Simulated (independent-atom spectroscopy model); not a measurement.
Simulated ion backscattering from a thin film (Rutherford cross sections with L'Ecuyer screening, mean atomic weights, no energy loss or resonances); ideal resolution, and atoms about as light as the ion give no peak. Conditions: 1 MeV ⁴He ions, scattering angle 165°.

Problem. Which composition gives this spectrum?

```tsv
energy (keV)	relative intensity
786	100.0
844	93.3
```

In this model the signal per atom, relative to the largest, is 0.536 for the peak at 786, 1.00 for the peak at 844.

A. Nb₆Zn₇
B. Nb₂Zn
C. NbZn₂
D. NbZn₃

Solution. C. Assignments: 786 Zn, 844 Nb. Intensity over signal per atom gives Zn 100.0/0.536 ≈ 190, Nb 93.3/1.00 ≈ 93, in the ratio 2 : 1.
